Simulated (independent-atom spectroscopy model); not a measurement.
**X-ray reflectivity of La / GaN**

Simulated: specular X-ray reflectivity by Parratt recursion with Névot-Croce roughness and Henke factors; no beam divergence or background; θ is the grazing angle of incidence, not 2θ. Photon energy 17479.3 eV; layers from the top.

```
layer  density (g/cm³)  thickness (nm)  roughness of its top (nm)
   La             5.93            12.1                       0.17
  GaN             6.15       substrate                       0.43
```

(θ (°), log₁₀ R): (0.090, -0.03), (0.130, -0.07), (0.170, -1.32), (0.210, -1.42), (0.250, -1.90), (0.290, -2.42), (0.330, -2.50), (0.370, -2.62), (0.410, -2.96), (0.450, -3.25), (0.490, -3.25), (0.530, -3.32), (0.570, -3.58), (0.610, -3.80), (0.650, -3.79), (0.690, -3.83), (0.730, -4.03), (0.770, -4.23), (0.810, -4.23), (0.850, -4.24), (0.890, -4.40), (0.930, -4.57), (0.970, -4.59), (1.010, -4.60), (1.050, -4.72), (1.090, -4.87), (1.130, -4.91), (1.170, -4.92), (1.210, -5.00), (1.250, -5.13), (1.290, -5.19), (1.330, -5.21), (1.370, -5.27), (1.410, -5.38), (1.450, -5.45), (1.490, -5.47), (1.530, -5.52), (1.570, -5.61), (1.610, -5.68), (1.650, -5.72)

The reflectivity stays below one half from 0.17° on. Away from its ends the grid shows no minima deeper than 0.02 in log₁₀ R, and log₁₀ R is -5.7 at 1.65°.
